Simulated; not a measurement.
Input and command of a plane-wave DFT calculation:

```yaml
crystal:
  lattice:
    - [3.1736664305, 0.0, 0.0]
    - [0.0, 3.1736664305, 0.0]
    - [0.0, 0.0, 18.6260410264]
  atoms:
    - { symbol: Ta, position: [0.5, 0.5, 0.0268441372] }
    - { symbol: Ru, position: [0.0, 0.0, 0.1120384741] }
    - { symbol: Ta, position: [0.5, 0.5, 0.1972328111] }
    - { symbol: Ru, position: [0.0, 0.0, 0.282427148] }
    - { symbol: Ta, position: [0.5, 0.5, 0.367621485] }
    - { symbol: Ru, position: [0.0, 0.0, 0.4528158219] }
    - { symbol: Ti, position: [0.5, 0.5, 0.5361491552] }
    - { symbol: Ru, position: [0.0, 0.0, 0.617621485] }
    - { symbol: Ti, position: [0.5, 0.5, 0.6990938147] }
    - { symbol: Ru, position: [0.0, 0.0, 0.7805661444] }
    - { symbol: Ti, position: [0.5, 0.5, 0.8620384741] }
    - { symbol: Ru, position: [0.0, 0.0, 0.9435108038] }
basis:
  ecutwfc: 420
kpoints:
  mp_grid: { grid: [11, 11, 2] }
hamiltonian:
  xc: pbe
scf:
  occupations: { method: gaussian, width: 0.1 }
output:
  forces: true
  stress: true
  eigenvalues: true
  populations: true
  write_density: true
  write_potential: true
  elf: true
  volumetric_format: npy
relax:
  adjacent_minimum: "off"
  f_tol: 0.02
  max_steps: 70
  cell: { fix: [a, b, gamma], stress_tol: 0.15 }
```

```bash
dft run input.yaml --threads 2 --pin off --max-ram 5120MiB --backend cpu --events-out ev --progress --plain --runs-dir out
```

Processor: Arm Neoverse V2, 2 threads, on a host shared with other jobs.

Task: Estimate time, memory and problem size.

Result: About 4 min on 2 threads of Arm Neoverse V2, on a shared host, peak memory 0.93 GiB. It solves 103 bands at 42 k points (the mesh reduced by symmetry) with about 3669 plane waves (on the last cell), in 38 SCF iterations over 5 ionic steps.
